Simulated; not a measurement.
The cell whose phonons are given is a generated cell of TiCo: the first start was made by placing the elements on the sites of a structure type, and the end was not matched to a known phase here, so it may be hypothetical. Known forms of TiCo include space group No. 221.

Phonons of a relaxed structure of TiCo by density-functional perturbation theory (low response-accuracy setting, no LO–TO term) at Γ and zone-boundary points with q components 0 or ½ of the primitive reciprocal vectors. The numbers are results of PBEsol (plane waves to 420 eV, PAW, scalar-relativistic), not measurements. Γ-centred k-mesh 14×14×10, Fermi–Dirac smearing 0.05 eV. The values are rounded to 5 cm⁻¹; in metals and narrow-gap cells they move by 10 % and more with mesh and smearing.

```
CELL_PARAMETERS angstrom
      3.98915     0.00000     0.00000
     -1.99458     3.45471     0.00000
      0.00000     0.00000     4.74525
ATOMIC_POSITIONS crystal
  Ti 0.66667 0.33333 0.25000
  Ti 0.33333 0.66667 0.75000
  Co 0.66667 0.33333 0.75000
  Co 0.33333 0.66667 0.25000
```

Space group P6₃/mmc (No. 194).

| q | wavenumbers (cm⁻¹; i marks imaginary) |
|---|---|
| Γ | 195i, 115i (×2), 0 (×3), 260 (×2), 275 (×2), 290, 295 |
| M (½, 0, 0) | 145i, 130i, 95i, 50i, 140, 175, 225, 230, 235, 245, 270, 285 |
| A (0, 0, ½) | 60i (×4), 190 (×2), 230 (×2), 265 (×4) |
| L (½, 0, ½) | 100i (×2), 165 (×2), 175 (×2), 220 (×2), 235 (×2), 255 (×2) |

Problem. What do these wavenumbers say about the structure?

Solution. It is dynamically unstable: imaginary modes at Γ (195i cm⁻¹), M (½, 0, 0) (145i cm⁻¹), A (0, 0, ½) (60i cm⁻¹), L (½, 0, ½) (100i cm⁻¹).

Problem. The atoms are displaced along the most unstable mode at Γ (largest move 0.15 Å) and cell and atoms are relaxed. What results?

Solution. The pattern moves Ti by 1.00, Co by 0.93 (largest amplitude of each element, relative to the largest of all) and lowers the symmetry to P-3m1 (No. 164) in a cell of 4 atoms. On relaxation it does not go back: it reaches P-3m1 (No. 164), 0.20 eV/atom below the parent; volume -5.9 %.

```cif
data_Co2Ti2
_chemical_formula_sum 'Ti2 Co2'
_space_group_name_H-M_alt 'P-3m1'
_space_group_IT_number 164
_space_group_name_Hall '-P 3 2"'
_cell_length_a 3.69154
_cell_length_b 3.69154
_cell_length_c 5.21384
_cell_angle_alpha 90.000
_cell_angle_beta 90.000
_cell_angle_gamma 120.000
loop_
_atom_site_label
_atom_site_type_symbol
_atom_site_symmetry_multiplicity
_atom_site_Wyckoff_symbol
_atom_site_fract_x
_atom_site_fract_y
_atom_site_fract_z
_atom_site_occupancy
Ti1 Ti 2 d 0.66667 0.33333 0.17941 1
Co1 Co 2 d 0.33333 0.66667 0.34572 1
```

No spin polarisation in the result. A magnetic state may lie lower.
